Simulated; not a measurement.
Polymorphs of Ba₂MgH₆

4 relaxations of Ba2MgH6 ended in 4 distinct structures. Computed with r2SCAN (plane waves to 500 eV, PAW, scalar-relativistic).

| # | space group | Pearson | type | E − E(lowest) (eV/atom) | V (Å³/atom) | gap (eV, no SOC) | runs ending here |
|---|---|---|---|---|---|---|---|
| 1 | P-3m1 | hP9 | – | 0.000 | 14.10 | 3.44 | 1 |
| 2 | P-3m1 | hP9 | – | 0.408 | 14.86 | 1.37 | 1 |
| 3 | Amm2 | oS18 | – | 0.67 | 23.32 | 0.00 | 1 |
| 4 | P6/mmm | hP9 | – | 0.84 | 23.66 | 0.00 | 1 |

Structure 1 (P-3m1, hP9) is the lowest among the structures calculated here. Structures 3 and 4 contain hydrogen bound in H–H pairs (0.93 and 0.84 Å), unlike the separate hydride ions of structure 1.

Ba2MgH6 has the trigonal space group P-3m1 (No. 164), Pearson symbol hP9. Lattice parameters: a = b = 5.694 Å, c = 4.519 Å, α = β = 90.00°, γ = 120.00°. Ba on 2d sees 12 H at 2.740–2.854 Å (anticuboctahedral). Mg on 1a has 6 H at 1.969 Å (octahedral). H on 6i sees 1 Mg at 1.969 Å and 4 Ba at 2.740–2.854 Å. (Neighbours: up to the widest gap in distance over summed covalent radii, below 1.35, at either atom; cation-cation and far metal-metal contacts left out.)

 1 generated cell of layers, chains or molecules, poorly bound without dispersion, is left out. Each run could gain symmetry but not lose that of its start, so entries can be saddle points. From databases, or of a type measured for this composition: structure 1 only; the others, including the second P-3m1 cell, are generated cells (placed on structure types, drawn at random, substituted or restacked) that were not matched to a known phase here. Energies are at zero temperature and pressure, without zero-point motion. The runs use different k-meshes, so differences are rounded accordingly. No spin polarisation in the result. Gaps of cells over 8 atoms come from the SCF mesh and high-symmetry points alone.
